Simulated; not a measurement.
## Computed properties of CdTe

CdTe:
```
CELL_PARAMETERS angstrom
      0.00000     2.99881     2.99881
      2.99881     0.00000     2.99881
      2.99881     2.99881     0.00000
ATOMIC_POSITIONS crystal
  Cd 0.00000 0.00000 0.00000
  Te 0.50000 0.50000 0.50000
```

Space group Fm-3m (No. 225), rock salt; conventional cell a = b = c = 5.998 Å, α = β = γ = 90.00°.

Method: PBEsol in a plane-wave PAW code. Geometry: relaxed at this level of theory. Other levels are named where they apply.

Cell and energy:

```yaml
volume_per_atom: 26.97 Å³
density: 7.39 g/cm³
Formation energy from the elements (no fitted shifts): -0.26 eV/atom
```

Electronic structure:

```yaml
electronic_character: metallic (no gap)
Density of states at the Fermi level: 0.58 states/eV per atom (mean over ±0.08 eV)
Gap with spin–orbit coupling: none (metallic)
```

Mechanics:

```yaml
Bulk modulus (Birch–Murnaghan fit): 56.1 GPa
Pressure derivative B′: 4.9
Elastic constants (relaxed ions, GPa): C11 = 103, C12 = 33.3, C44 = 17.0
mechanical_stability: stable (all eigenvalues of C positive)
hill_bulk_and_shear_moduli: 56.4 and 22.7 GPa
Young's modulus: 60.0 GPa
Poisson's ratio: 0.32
debye_temperature_from_the_elastic_constants: 195 K
```

Phonons:

```yaml
highest_zone_centre_frequency: 86 cm⁻¹
zone_centre_stability: no imaginary mode at Γ
```

This is a known high-pressure phase of the composition, computed here at zero pressure and temperature. Symmetry was held in the PBEsol relaxation. As this level gives no gap, shear constants depend on the k-mesh and smearing (Fermi–Dirac, 0.1 eV here). As this level gives no gap, phonon frequencies hold no LO–TO term and depend on the k-mesh and smearing (Fermi–Dirac, 0.1 eV here). The references are the lowest solids computed at this level, not always the standard phases. Scalar-relativistic: spin–orbit coupling is off unless named, which matters more the heavier the elements.

Potentials: the earlier of the program's two PAW sets. The files were generated under PBE; for other functionals the program regenerates the frozen cores, and for LDA and PBEsol the local potential too.
